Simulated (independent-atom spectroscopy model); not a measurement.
# Ion backscattering of Ba₆Tl₂NCl

Material: Ba₆Tl₂NCl, density 5.28 g/cm³ (from a DFT-relaxed cell). Calculated for a thin film: kinematic factor at the mean atomic weight, Rutherford cross section in the laboratory frame with L'Ecuyer screening, area = atoms × cross section. Energy loss, isotope splitting and nuclear resonances are left out, resolution is ideal, and atoms about as light as the ion give no peak.

Conditions: 3 MeV ⁷Li ions, scattering angle 165°.

| energy (keV) | assignment | relative intensity | kinematic factor | cross section (b/sr) |
| --- | --- | --- | --- | --- |
| 343 | N | 0.15 | 0.1144 | 0.0375 |
| 1363 | Cl | 1.4 | 0.4544 | 0.358 |
| 2454 | Ba | 100.0 | 0.8179 | 4.14 |
| 2621 | Tl | 69.5 | 0.8737 | 8.62 |
